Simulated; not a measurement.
Ti$_{3}$AlB:
```yaml
crystal:
  lattice:
    - [4.25681, 0.00000, 0.00000]
    - [0.00000, 4.25681, 0.00000]
    - [0.00000, 0.00000, 4.25681]
  atoms:
    - { symbol: Al, position: [0.00000, 0.00000, 0.00000] }
    - { symbol: Ti, position: [0.00000, 0.50000, 0.50000] }
    - { symbol: Ti, position: [0.50000, 0.00000, 0.50000] }
    - { symbol: Ti, position: [0.50000, 0.50000, 0.00000] }
    - { symbol: B, position: [0.50000, 0.50000, 0.50000] }
```

Relaxed with r²SCAN. Special points in fractions of this cell's reciprocal vectors: Γ (0.000, 0.000, 0.000); X (0.000, 0.500, 0.000); M (0.500, 0.500, 0.000); R (0.500, 0.500, 0.500).

List the band energies nearest the Fermi level at these points for r²SCAN in a plane-wave PAW code.

In eV from the Fermi level; about four levels below and three above (degenerate sets whole), none deeper than 8.9 eV; points with the same levels are listed once.

```tsv
k	below	above
Γ	-1.18 -1.18 -1.18 -0.85 -0.85 -0.85	1.64 1.64 1.64
X	-1.29 -1.29 -0.71 -0.27	0.97 0.99 1.74 1.74
M	-2.21 -1.68 -1.68 -1.31	0.39 0.39 0.87 0.87
R	-4.27 -4.27 -4.27 -1.52 -1.52 -1.52	0.63 0.63 0.63
```

Space group Pm-3m (anti-perovskite). The start of the workflow was typed in or built on a structure type; neither database checked (COD, Materials Project) lists it. Its standing as an ambient phase is unchecked. Symmetry was held in the r²SCAN relaxation; its stability against distortions is not shown here. The run is not spin-polarised.

Potentials: the earlier of the program's two PAW sets. The files were generated under PBE; for other functionals the program regenerates the frozen cores, and for LDA and PBEsol the local potential too.
